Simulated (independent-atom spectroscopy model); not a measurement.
## X-ray reflectivity of SrTiO₃ / Al₂O₃

Simulated: specular X-ray reflectivity by Parratt recursion with Névot-Croce roughness and Henke factors; no beam divergence or background; θ is the grazing angle of incidence, not 2θ. Photon energy 8047.8 eV; layers from the top.

```
 layer  density (g/cm³)  thickness (nm)  roughness of its top (nm)
SrTiO₃             5.11            2.02                       0.34
 Al₂O₃             3.95       substrate                       0.67
```

(θ (°), log₁₀ R): (0.100, -0.01), (0.150, -0.02), (0.200, -0.02), (0.250, -0.04), (0.300, -0.53), (0.350, -1.11), (0.400, -1.45), (0.450, -1.71), (0.500, -1.92), (0.550, -2.10), (0.600, -2.26), (0.650, -2.40), (0.700, -2.53), (0.750, -2.65), (0.800, -2.76), (0.850, -2.87), (0.900, -2.98), (0.950, -3.08), (1.000, -3.18), (1.050, -3.28), (1.100, -3.37), (1.150, -3.46), (1.200, -3.55), (1.250, -3.65), (1.300, -3.73), (1.350, -3.82), (1.400, -3.91), (1.450, -4.00), (1.500, -4.08), (1.550, -4.16), (1.600, -4.25), (1.650, -4.33), (1.700, -4.41), (1.750, -4.48), (1.800, -4.56), (1.850, -4.63), (1.900, -4.70), (1.950, -4.77), (2.000, -4.84), (2.050, -4.90), (2.100, -4.97), (2.150, -5.03), (2.200, -5.09), (2.250, -5.15), (2.300, -5.21), (2.350, -5.27), (2.400, -5.33), (2.450, -5.39), (2.500, -5.45), (2.550, -5.50)

The reflectivity stays below one half from 0.3° on. Away from its ends the grid shows no minima deeper than 0.02 in log₁₀ R, and log₁₀ R is -5.5 at 2.55°.
